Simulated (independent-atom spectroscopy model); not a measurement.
## X-ray fluorescence of FeB₂O₄

Material: FeB₂O₄, density 4.19 g/cm³ (from a DFT-relaxed cell). Calculated with the Sherman equation for a thick sample under monochromatic light: primary fluorescence only, ideal detector. Only a fixed set of main lines is modelled (Kα, Kβ; from Sc Lℓ, Lη, Lα, Lβ1-4,6,15, Lγ1-3; from Gd Mα and Mβ, which are rough), and Siegbahn partners within 80 eV are merged at their weighted mean. Lines under 1 keV or 0.3 % are left out.

Input settings:

```yaml
task: "xrf"
elements: ["Fe", "B", "O"]
counts: [1, 2, 4]
density: 4.19   # g/cm^3
photon_energy: 30.0   # keV
incidence_angle: 60   # deg
take_off_angle: 40   # deg
```

Conditions: 30 keV photons, incidence 60°, take-off 40° from the surface.

```
energy (keV)  assignment  relative intensity  depth (μm)
       6.400    Fe Kα1,2               100.0          37
       7.058    Fe Kβ1,3                17.4          48
```

The depth is the 1/e sampling depth of each line in this geometry.

No peak is listed for B, O: its lines are not excited, lie outside the range or fall under the cut.
